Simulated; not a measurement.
Here is the system:

PtCl2:
```xyz
6
Lattice="3.4659 0.0000 0.0000 0.0000 10.5949 0.0000 0.0000 0.0000 3.4084" Properties=species:S:1:pos:R:3 pbc="T T T"
Pt     0.0000     0.0000     1.7042
Pt     1.7330     5.2975     0.0000
Cl     3.2525     9.0916     0.0000
Cl     0.2135     1.5033     0.0000
Cl     1.5195     6.8008     1.7042
Cl     1.9464     3.7941     1.7042
```

This is the LDA-relaxed structure. x, y and z are the axes in which the lattice vectors are written.

All from plane-wave PAW LDA, unless another level is named. Predict the Born charges (a third of the trace).

Pt +1.09, Cl -0.55 e.

Predict the Bader charges.

Pt +0.50, Cl -0.25 e.

And the electronic dielectric constant ε∞ (DFPT)?

4.75 (xx), 5.94 (yy), 8.11 (zz).

Space group Pnnm. The workflow started from a Materials Project entry (that database holds measured and hypothetical structures alike); the Crystallography Open Database copy checked does not list it. COD files the formula under space group No. 166, so this cell is another polymorph or a model. Whether it is the stable phase at ambient conditions was not checked. The LDA relaxation kept the symmetry of its start; whether a distortion lowers the energy is not shown. The run is not spin-polarised. A crystal of weakly bound chains computed without a dispersion correction: the cell and the soft elastic constants depend strongly on that. Scalar-relativistic: spin–orbit coupling is off unless named, which matters more the heavier the elements.

Potentials: the later of the program's two PAW sets.
